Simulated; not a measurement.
CdTe (zinc blende, F-43m) under volume change, DFT-PBE with PAW potentials, scaled uniformly.

| V (Å³/atom) | E − E(relaxed) (meV/atom) | P (GPa) | gap on the k-mesh (eV) |
|---|---|---|---|
| 32.986 | 38.6 | 4.15 | 0.87 |
| 34.073 | 16.1 | 2.52 | 0.77 |
| 35.161 | 3.8 | 1.15 | 0.67 |
| 36.248 | 0.0 | 0.00 | 0.58 |
| 37.336 | 3.4 | -0.97 | 0.50 |
| 38.423 | 12.8 | -1.78 | 0.42 |
| 39.510 | 27.2 | -2.46 | 0.34 |

**Question.** What does a third-order Birch–Murnaghan fit give for V₀, B₀ and B′?

**Answer.** V₀ = 36.25 Å³/atom, B₀ = 35.1 GPa, B′ = 4.8.

**Question.** How does the gap respond to pressure near equilibrium?

**Answer.** dE_g/d ln V ≈ -2.9 eV, so dE_g/dP = −(dE_g/d ln V)/B₀ ≈ 83 meV/GPa (for the gap sampled on this mesh).

The cell was relaxed with PBE under the symmetry of its start. Scalar-relativistic: spin–orbit coupling is off unless named, which matters more the heavier the elements.

Potentials: the earlier of the program's two PAW sets.
